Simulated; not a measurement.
The relaxed structure here is a generated cell of IrO2: the first start was made by placing the elements on the sites of a structure type, and the end was not matched to a known phase here, so it may be hypothetical. Known forms of IrO2 include space group No. 136.

The end point of a relaxation of IrO2. These are PBEsol (plane waves to 420 eV, PAW, scalar-relativistic) values and carry that method's errors.

```cif
data_Ir2O4
_chemical_formula_sum 'O4 Ir2'
_space_group_name_H-M_alt 'P 1'
_space_group_IT_number 1
_cell_length_a 6.11885
_cell_length_b 6.11885
_cell_length_c 6.11885
_cell_angle_alpha 60.000
_cell_angle_beta 60.000
_cell_angle_gamma 60.000
loop_
_space_group_symop_operation_xyz
  'x, y, z'
loop_
_atom_site_label
_atom_site_type_symbol
_atom_site_fract_x
_atom_site_fract_y
_atom_site_fract_z
_atom_site_occupancy
O1 O 0.12500 0.12500 0.12500 1
O2 O 0.62500 0.12500 0.12500 1
O3 O 0.12500 0.62500 0.12500 1
O4 O 0.12500 0.12500 0.62500 1
Ir1 Ir 0.25000 0.25000 0.25000 1
Ir2 Ir 0.00000 0.00000 0.00000 1
```

Determine the symmetry and give the standard cell with its independent sites.

Space group Fd-3m, origin choice 1 (No. 227); a = 8.6534 Å, b = 8.6534 Å, c = 8.6534 Å, α = 90.00°, β = 90.00°, γ = 90.00°

```json
[
 {"atom": "O", "site": "16d", "symmetry": ".-3m", "x": "0.6250", "y": "0.6250", "z": "0.6250"},
 {"atom": "Ir", "site": "8b", "symmetry": "-43m", "x": "0.5000", "y": "0.5000", "z": "0.5000"}
]
```

This is the AFLOW prototype A2B_cF24_227_c_a (C9, as in SiO2).

Give the shortest distances between elements (the closest pairs, up to four, under 3.6 Å).

Ir–O 1.87 Å; O–O 3.06 Å.

| Item | Result |
|---|---|
| Volume per atom | 27.00 Å³ |
| Band gap | no gap (metallic) |
| Density of states at the Fermi level | about 0.89 states/eV/atom (0.05 eV Fermi–Dirac broadening, 9×9×9 k-mesh) |

No spin polarisation in the result. A magnetic state may lie lower. No Hubbard U is applied.

The run could not lose the symmetry of its start: the end is stationary, and may be a saddle point rather than a minimum.

All atoms sit on sites fixed by symmetry, so only the cell could relax.
